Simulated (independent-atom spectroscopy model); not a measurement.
# Electron backscattering and penetration of YFe₁₀Si₂

Material: YFe₁₀Si₂, density 7.086 g/cm³ (from a DFT-relaxed cell). Monte Carlo simulation with 6000 electron tracks, free-atom Dirac elastic cross sections and the Joy-Luo stopping power; no straggling, secondaries or channelling.

Input settings:

```yaml
task: "sem"
elements: ["Y", "Fe", "Si"]
counts: [1, 10, 2]
density: 7.086   # g/cm^3
beam_energy: [10, 15, 50]   # keV
tilt: 60   # deg
```

Beam tilt 60° from the normal.

```tsv
beam (keV)	backscatter coefficient	mean exit energy / beam energy	depth holding 99 % of tracks (nm)	median deposition depth (nm)	radius holding 90 % of exits (nm)
10	0.48	0.77	360	95	230
15	0.48	0.77	700	190	450
50	0.49	0.78	5400	1500	3600
```

Run: 1.9 s of CPU time on 1 thread of Intel(R) Xeon(R) Processor @ 2.60GHz (shared host), peak memory 0.87 GiB.
